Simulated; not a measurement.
Relaxed TiSe₂ (CdI2 type):

```yaml
crystal:
  lattice:
    - [7.08675, 0.00000, 0.00000]
    - [-1.77169, 3.06865, 0.00000]
    - [0.00000, 0.00000, 6.07545]
  atoms:
    - { symbol: Ti, position: [0.00000, 0.00000, 0.00000] }
    - { symbol: Ti, position: [0.50000, 0.00000, 0.00000] }
    - { symbol: Se, position: [0.16667, 0.66667, 0.25039] }
    - { symbol: Se, position: [0.66667, 0.66667, 0.25039] }
    - { symbol: Se, position: [0.33333, 0.33333, 0.74961] }
    - { symbol: Se, position: [0.83333, 0.33333, 0.74961] }
```

Calculation: r2SCAN+rVV10 (plane waves to 500 eV, PAW, scalar-relativistic). k mesh 6×12×6 (Γ-centred), Fermi-Dirac smearing 0.05 eV. With partly filled bands, energies and forces of such displacements shift with the k mesh and the smearing. TiSe2 is run without spin polarisation. TiSe2 was relaxed with its symmetry unable to fall.

One atom of the cell was then moved (with its periodic images), all else fixed, and the forces (eV/Å) came out as:

| atom | Fx | Fy | Fz |
|---|---|---|---|
| Ti1 | -1.104 | -0.429 | -0.234 |
| Ti2 | 0.647 | 0.445 | 0.233 |
| Se3 | 0.141 | -0.056 | 0.308 |
| Se4 | 0.083 | -0.044 | -0.195 |
| Se5 | 0.201 | 0.021 | -0.319 |
| Se6 | 0.032 | 0.063 | 0.208 |

### Question
Which atom was moved, and by which vector (Å)?

### Answer
Ti1, by (0.15, 0.00, 0.00), 0.15 Å in all.

(For displaced atoms, the force is minus the slope of the energy, and its curvature is a force constant, which sets phonon frequencies.)
